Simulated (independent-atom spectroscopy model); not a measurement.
Calculated: angle-resolved photoelectron peak ratio of a uniform film on a substrate, with effective attenuation lengths from TPP-2M inelastic mean free paths (nominal band gaps) corrected for elastic scattering by the single-scattering albedo, Dirac-Hartree-Slater cross sections, magic-angle geometry in the dipole approximation. Angles are from the surface normal. Film Nb₂O₅ (4.51 g/cm³) on GaN (6.15 g/cm³), photon energy 9251.7 eV, peaks Nb 2p3/2 (film) and Ga 2s (substrate).

Attenuation lengths: 9.22 nm for the film peak in the film, 10.5 nm for the substrate peak in the film and 9.61 nm in the substrate.

**Question.** The model is R = R∞·[1 − exp(−d/(L_f cos θ))]/exp(−d/(L_s cos θ)), with L_f and L_s the lengths of the film and substrate peaks in the film, and R∞ = 0.9962 the ratio of the two bulk signals. How thick is the film?

```
emission angle (°)  film/substrate ratio
                 0                  1.49
                10                  1.52
                20                  1.63
                30                  1.85
                40                  2.24
                45                  2.56
                50                  3.02
                55                  3.72
```

**Answer.** d = 9.1 nm. At normal emission 1 − exp(−d/L_f) = 0.627 and exp(−d/L_s) = 0.419, which gives R ≈ 1.49.
